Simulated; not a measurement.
An input:

Input:
```yaml
crystal:
  lattice:
    - [3.9865088859, 0.0, 0.0]
    - [0.0, 3.9865088859, 0.0]
    - [0.0, 0.0, 3.9865088859]
  atoms:
    - { symbol: K, position: [0.0, 0.0, 0.0] }
    - { symbol: Nb, position: [0.5, 0.5, 0.5] }
    - { symbol: O, position: [0.0, 0.5, 0.5] }
    - { symbol: O, position: [0.5, 0.5, 0.0] }
    - { symbol: O, position: [0.5, 0.0, 0.5] }
kpoints:
  mp_grid: { grid: [6, 6, 6] }
  band_path:
    path:
      - [[0.0, 0.0, 0.0], [0.0, 0.5, 0.0], [0.5, 0.5, 0.0], [0.0, 0.0, 0.0], [0.5, 0.5, 0.5], [0.0, 0.5, 0.0]]  # Γ-X-M-Γ-R-X
      - [[0.5, 0.5, 0.5], [0.5, 0.5, 0.0]]  # R-M
      - [VBM, CBM]
    npoints: 12
basis: { xc_grid: 2 }
hamiltonian:
  xc: pbesol
  pseudopotentials: { kind: paw }
magnetization: { noncollinear: true, spin_orbit: true }
scf:
  n_extra_bands: 12
  convergence: { dr2_threshold: 0.0000000001 }
  occupations: { method: gaussian, width: 0.01 }
checkpoint: { write: soc.run }
output: { eigenvalues: true }
```

Problem. How many symmetry operations and irreducible k-points will the run report?

Solution. 48 operations, 20 of 216 k-points.

Problem. With a cutoff of 420 eV, how many plane waves at Γ?

Solution. 1237.

It took very roughly 90 core-seconds on shared server cores.

Space group Pm-3m (cubic perovskite). This is a known high-temperature phase of the composition, computed here at zero pressure and temperature. The PBEsol relaxation kept the symmetry of its start; its stability against distortions is not shown here. No spin polarisation was allowed.

Potentials: the later of the program's two PAW sets.

The program is a plane-wave DFT code.
